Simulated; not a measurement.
Each is relaxed and computed with an electronic-structure code at the PBE level (PAW). Which is the only metal?
(A) TaC, Cmcm (C on 4c, Ta on 4c)
(B) TaN, I4_1md (Ta on 4a, N on 4a)
(C) KCdCO3F, P-6m2 (Pearson symbol hP7)
(D) SiC, zinc blende

A, TaC, Cmcm (C on 4c, Ta on 4c). TaC: metal; SiC: gap 1.37 eV (indirect); KCdCO3F: gap 1.78 eV; TaN: gap 0.57 eV (indirect). Constructed cells (a structure type filled with these elements, in neither database checked): TaC, Cmcm (C on 4c, Ta on 4c); TaN, I4_1md (Ta on 4a, N on 4a). Not the usual ambient phase: TaC, Cmcm (C on 4c, Ta on 4c); TaN, I4_1md (Ta on 4a, N on 4a). Standing as an ambient phase not checked: KCdCO3F, P-6m2 (Pearson symbol hP7). Unstable at this level: KCdCO3F, P-6m2 (Pearson symbol hP7). All cells were relaxed under the symmetry of their starts (and spin orders); stability against distortions was not tested throughout. Rows with no word on spin ran without spin polarisation. Scalar-relativistic: spin–orbit coupling is off unless named, which matters more the heavier the elements.

Potentials: the later of the program's two PAW sets.
